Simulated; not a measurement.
InP:
```cif
data_In4P4
_chemical_formula_sum 'In4 P4'
_space_group_name_H-M_alt 'P63mc'
_space_group_IT_number 186
_space_group_name_Hall 'P 6c -2c'
_cell_length_a 4.15257
_cell_length_b 4.15257
_cell_length_c 13.59703
_cell_angle_alpha 90.000
_cell_angle_beta 90.000
_cell_angle_gamma 120.000
loop_
_atom_site_label
_atom_site_type_symbol
_atom_site_symmetry_multiplicity
_atom_site_Wyckoff_symbol
_atom_site_fract_x
_atom_site_fract_y
_atom_site_fract_z
_atom_site_occupancy
In1 In 2 b 0.66667 0.33333 0.00000 1
P1 P 2 b 0.66667 0.33333 0.18771 1
In2 In 2 a 0.00000 0.00000 0.25012 1
P2 P 2 a 0.00000 0.00000 0.43717 1
```

Relaxed with PBEsol.

Question: Decompose the optical modes at the zone centre into irreducible representations, and say which are infrared and Raman allowed.

Answer: Point group 6mm: Γ_opt = 3A1 + 4B1 + 3E1 + 4E2. Infrared: A1, E1. Raman: A1, E1, E2.

Question: Assign frequencies (DFPT, PBEsol in a plane-wave PAW code; without the LO–TO term).

Answer: E2 43, E2 44, E1 51, B1 114, B1 115, A1 161, A1 295, E2 297, E1 298, E1 301, E2 302, A1 326, B1 328, B1 331 cm⁻¹.

Subscripts of B labels follow the axes of the standard setting.

Space group P6_3mc. The start of the workflow was typed in or built on a structure type; the Crystallography Open Database copy checked does not list it. It is not the phase usual at ambient conditions (space group No. 216). The cell was relaxed with PBEsol under the symmetry of its start; of distortions, only those at the zone centre were tested.

Potentials: the earlier of the program's two PAW sets. The files were generated under PBE; for other functionals the program regenerates the frozen cores, and for LDA and PBEsol the local potential too.
